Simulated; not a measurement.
HfGa3, a strained cell with displaced atoms

```
Hf Ga
1.0
    -1.93981    1.94656    4.58005
     3.88684    0.05388   -0.02005
     2.04757    5.88574   -4.55354
Hf Ga
2 6
Direct
  0.93394 0.97082 0.99259
  0.51281 0.01932 0.49872
  0.24632 0.51423 0.26081
  0.73383 0.51192 0.74530
  0.14989 0.26407 0.65961
  0.64728 0.31636 0.11440
  0.36332 0.67801 0.87954
  0.85239 0.67954 0.39507
```

Level: PBE, no spin polarisation; 420 eV; 4×5×3 Γ-centred mesh; methfessel-paxton occupations (width 0.0171 eV); the program, fixed geometry.

Question: What is the formation energy?

Answer: -0.19 eV an atom against the elements' usual phases (free molecules for gases, crystals otherwise, with no correction for O₂ or N₂), so it is bound against them; other compounds may still compete. Relaxing would lower it.

Question: Where is the largest force?

Answer: The largest is on Hf1: 3.18 eV/Å, components (1.17, 1.56, 2.51). It makes 143° with the line to a nearest neighbour, Ga6 at 2.54 Å, pointing away from it.

Question: What does the stress say?

Answer: The pressure is 5.3 GPa (compression positive), so with the atoms held at these fractions the cell would first expand; the forces are large, so a full relaxation may end otherwise. The principal stresses 2.3, 4.6, 8.9 GPa differ, so its shape would change too.

Question: How is the charge shared?

Answer: Bader charges in e: Hf +1.16, Ga -0.53 to -0.30. In the mean Hf gives up most and Ga takes most.

Question: What happens at the Fermi level?

Answer: It is a metal, with about 2.7 states/eV a cell as the mean within 0.25 eV of the Fermi level, mostly Hf d (52 %) and Ga p (38 %).

Origin: a strained cell with displaced atoms, so it need not be a known compound. Caveats: the k mesh is coarse if the cell is a metal; atoms or cell far from equilibrium.

Cost: the run behind this (8 atoms in its input) took 2 min of wall time on 2 threads (processor not recorded). Launch command: `dft run input.yaml --threads 2 --pin off --max-ram 2560MiB --backend cpu --events-out ev --progress --plain --runs-dir out`. The program was a development build.
